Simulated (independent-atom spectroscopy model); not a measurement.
## Neutron scattering length density of LiYTl₂Cl₆

Material: LiYTl₂Cl₆, density 4.26 g/cm³ (from a DFT-relaxed cell). Computed from tabulated neutron scattering lengths and cross sections; absorption goes as the wavelength, and magnetic scattering is left out.

Wavelength 6 Å.

| Quantity | Value |
| --- | --- |
| Scattering length density | 2.89 × 10⁻⁶ Å⁻² |
| Critical q | 0.0121 Å⁻¹ |
| Absorption coefficient | 3.34 cm⁻¹ |
| Incoherent coefficient | 0.119 cm⁻¹ |
| N × coherent cross section (no crystal structure) | 0.345 cm⁻¹ |
| 1/e length, absorption and incoherent | 2.89 mm |
| X-ray scattering length density at Cu Kα (rₑNΣf₁, Henke) | 30.3 × 10⁻⁶ Å⁻² |
